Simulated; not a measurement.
ZnAu:
```cif
data_AuZn
_chemical_formula_sum 'Au1 Zn1'
_space_group_name_H-M_alt 'P 1'
_space_group_IT_number 1
_cell_length_a 3.14880
_cell_length_b 3.14880
_cell_length_c 3.14880
_cell_angle_alpha 90.000
_cell_angle_beta 90.000
_cell_angle_gamma 90.000
loop_
_space_group_symop_operation_xyz
  'x, y, z'
loop_
_atom_site_label
_atom_site_type_symbol
_atom_site_fract_x
_atom_site_fract_y
_atom_site_fract_z
_atom_site_occupancy
Au1 Au 0.00000 0.00000 0.00000 1
Zn1 Zn 0.50000 0.50000 0.50000 1
```

Relaxed with the unnamed program at the r²SCAN level (PAW). Indices refer to the conventional cell of Pm-3m, a = 3.1488 Å, b = 3.1488 Å, c = 3.1488 Å, α = 90.00°, β = 90.00°, γ = 90.00°.

Problem. Simulate the powder diffraction pattern (neutron, λ = 1.5401 Å; lines above 1 %) up to 2θ = 90°.

Solution. Simulated powder pattern, neutron, λ = 1.5401 Å (kinematic, ideal powder, no thermal factors, coherent scattering alone; the 30 strongest lines at most, above 1 %, up to 2θ = 90°):

| 2θ (°) | d (Å) | I/Imax (%) | hkl |
|---|---|---|---|
| 28.31 | 3.149 | 2.1 | (100) |
| 40.47 | 2.227 | 100 | (110) |
| 58.56 | 1.574 | 27 | (200) |
| 66.30 | 1.408 | 1.9 | (210) |
| 73.60 | 1.285 | 78 | (211) |
| 87.53 | 1.113 | 32 | (220) |

The cell was relaxed with r²SCAN under the symmetry of its start. Scalar-relativistic: spin–orbit coupling is off unless named, which matters more the heavier the elements.

Potentials: the later of the program's two PAW sets.
